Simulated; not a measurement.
C:
```
CELL_PARAMETERS angstrom
      3.55636     0.00000     0.00000
     -1.77818     3.07990     0.00000
      0.00000     0.00000     3.35726
ATOMIC_POSITIONS crystal
  C  0.23240 0.46480 0.25000
  C  0.53520 0.76760 0.58333
  C  0.23240 0.76760 0.91667
  C  0.76760 0.53520 0.75000
  C  0.46480 0.23240 0.08333
  C  0.76760 0.23240 0.41667
```

Relaxed with PBEsol.

**Question.** Which orbitals make up the states near the band edges in PBEsol in a plane-wave PAW code?

**Answer.** Top 1 eV of the valence band: C 2p 98 %. Bottom 1 eV of the conduction band: C 2p 81 %, C 2s 10 %, outside the projected shells 9 %. Projections are on Löwdin-orthogonalised atomic valence shells; empty p or d shells of many metals are not among them.

**Question.** Tabulate the density of states.

**Answer.** States/eV per cell of 6 atoms, in 0.25 eV bins, energy from the valence-band maximum.

| E (eV) | total | C 2p | C 2s |
|---|---|---|---|
| -7.87 | 1.74 | 1.39 | 0.34 |
| -7.62 | 1.87 | 1.49 | 0.37 |
| -7.37 | 1.80 | 1.43 | 0.37 |
| -7.12 | 1.58 | 1.24 | 0.33 |
| -6.87 | 1.06 | 0.86 | 0.20 |
| -6.62 | 1.03 | 0.84 | 0.19 |
| -6.37 | 1.44 | 1.17 | 0.26 |
| -6.12 | 1.08 | 0.87 | 0.21 |
| -5.87 | 0.20 | 0.15 | 0.04 |
| -5.62 | 0.11 | 0.10 | 0.01 |
| -5.37 | 0.69 | 0.62 | 0.07 |
| -5.12 | 1.96 | 1.70 | 0.25 |
| -4.87 | 2.52 | 2.18 | 0.33 |
| -4.62 | 2.33 | 2.06 | 0.27 |
| -4.37 | 2.38 | 2.13 | 0.25 |
| -4.12 | 2.15 | 1.91 | 0.23 |
| -3.87 | 2.05 | 1.82 | 0.22 |
| -3.62 | 1.72 | 1.53 | 0.18 |
| -3.37 | 1.82 | 1.63 | 0.18 |
| -3.12 | 1.95 | 1.76 | 0.18 |
| -2.87 | 1.65 | 1.50 | 0.15 |
| -2.62 | 1.78 | 1.63 | 0.15 |
| -2.37 | 2.11 | 1.94 | 0.17 |
| -2.12 | 2.43 | 2.25 | 0.18 |
| -1.87 | 2.49 | 2.34 | 0.15 |
| -1.62 | 2.83 | 2.68 | 0.14 |
| -1.37 | 2.68 | 2.54 | 0.13 |
| -1.12 | 2.92 | 2.80 | 0.12 |
| -0.87 | 2.29 | 2.22 | 0.06 |
| -0.62 | 2.68 | 2.62 | 0.05 |
| -0.37 | 3.53 | 3.45 | 0.07 |
| -0.12 | 0.93 | 0.91 | 0.01 |
| 0.13 | 0.00 | 0.00 | 0.00 |
| 0.38 | 0.00 | 0.00 | 0.00 |
| 0.63 | 0.00 | 0.00 | 0.00 |
| 0.88 | 0.00 | 0.00 | 0.00 |
| 1.13 | 0.00 | 0.00 | 0.00 |
| 1.38 | 0.00 | 0.00 | 0.00 |
| 1.63 | 0.00 | 0.00 | 0.00 |
| 1.88 | 0.00 | 0.00 | 0.00 |
| 2.13 | 0.00 | 0.00 | 0.00 |
| 2.38 | 0.00 | 0.00 | 0.00 |
| 2.63 | 0.00 | 0.00 | 0.00 |
| 2.88 | 0.00 | 0.00 | 0.00 |
| 3.13 | 0.00 | 0.00 | 0.00 |
| 3.38 | 0.00 | 0.00 | 0.00 |
| 3.63 | 0.00 | 0.00 | 0.00 |
| 3.88 | 0.00 | 0.00 | 0.00 |
| 4.13 | 0.18 | 0.16 | 0.01 |
| 4.38 | 0.31 | 0.25 | 0.03 |
| 4.63 | 0.41 | 0.33 | 0.05 |
| 4.88 | 0.50 | 0.40 | 0.06 |
| 5.13 | 0.54 | 0.43 | 0.06 |
| 5.38 | 0.47 | 0.36 | 0.07 |
| 5.63 | 0.56 | 0.42 | 0.08 |
| 5.88 | 0.71 | 0.53 | 0.11 |
| 6.13 | 0.96 | 0.72 | 0.14 |
| 6.38 | 1.13 | 0.83 | 0.18 |
| 6.63 | 1.13 | 0.83 | 0.17 |
| 6.88 | 1.20 | 0.88 | 0.18 |
| 7.13 | 1.20 | 0.87 | 0.18 |
| 7.38 | 1.21 | 0.85 | 0.20 |
| 7.63 | 1.25 | 0.88 | 0.21 |
| 7.88 | 1.14 | 0.81 | 0.18 |
| 8.13 | 1.12 | 0.79 | 0.17 |
| 8.38 | 1.16 | 0.82 | 0.18 |
| 8.63 | 1.36 | 0.96 | 0.20 |
| 8.88 | 1.69 | 1.20 | 0.25 |

Space group P6_122. The start of the workflow was typed in or built on a structure type; neither database checked (COD, Materials Project) lists it. It is not the phase usual at ambient conditions (space group No. 194, 227). Symmetry was held in the PBEsol relaxation; phonons on a q-mesh show no instability.

Potentials: the earlier of the program's two PAW sets. The files were generated under PBE; for other functionals the program regenerates the frozen cores, and for LDA and PBEsol the local potential too.
